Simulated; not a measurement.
A generated cell, not matched to a known phase here, of ZnSbO3: R3c, hexagonal axes (No. 161), hR10; a = b = 5.3761 Å, c = 14.4691 Å, α = β = 90.00°, γ = 120.00°; Zn 6a (0.000, 0.000, 0.295); Sb 6a (0.000, 0.000, 0.011); O 18b (0.032, 0.364, 0.081). Computed with PBEsol (plane waves to 420 eV, PAW, scalar-relativistic). Element references, the lowest calculated here: Sb (R-3m), Zn (P6₃/mmc), O (C2/m, ferromagnetic, forced by one molecule a cell; α-O2 is antiferromagnetic); gases are represented by their molecular solids.

Total energies (eV/atom, σ → 0; comparable only within this code, potentials and settings):

```tsv
phase	E (eV/atom)
ZnSbO3 (R3c)	-2274.075
Sb (R-3m)	-6408.163
Zn (P6₃/mmc)	-3280.906
O (C2/m)	-558.299
```

**Question.** What is the formation energy of this R3c form of ZnSbO3 from the elements?

**Answer.** E_f = -2274.075 − [1 × (-3280.906) + 1 × (-6408.163) + 3 × (-558.299)] / 5 = -1.28 eV/atom (-6.4 eV per formula unit).

A lower structure of this composition may exist.

Static energies, no anion corrections, no zero-point energy. Values are rounded to 0.01 eV/atom. Not shown to be the ambient phase of their composition (a lower form may be missing, and a cell relaxed within its start's symmetry can be a saddle point): ZnSbO3 (R3c). Spin-orbit coupling is missing from these energies, which matters for elements this heavy. The compounds carry no spin polarisation.
